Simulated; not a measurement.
Crystals of one structure type (rock salt), relaxed and computed with an electronic-structure code at the r²SCAN level (PAW).

```
crystal       a (Å)    gap (eV)  spin order and moments (μB)
-------  ----------  ----------  ---------------------------
YN            4.896        0.58           not spin-polarised
LaN           5.305        0.20           not spin-polarised
TbN      (withheld)  (withheld)                   (withheld)
LuN           4.737        0.20           not spin-polarised
```

**Question.** What belongs in the gaps?

**Answer.** 
- TbN, a (Å): 4.896
- TbN, gap (eV): none
- TbN, spin order and moments (μB): ferromagnetic; net 3.03 per atom; largest site about 6.0

Caveat: open 4f shells can settle in a state that is not the lowest. Spin orders computed, not proven ground states: TbN, rock salt ferromagnetic. Standing as an ambient phase not checked: LaN, rock salt; TbN, rock salt; LuN, rock salt. All cells were relaxed under the symmetry of their starts (and spin orders); stability against distortions was not tested throughout. Rows with no word on spin ran without spin polarisation. No Hubbard U is applied. Spin–orbit coupling is left out wherever it is not named.

Potentials: the later of the program's two PAW sets.
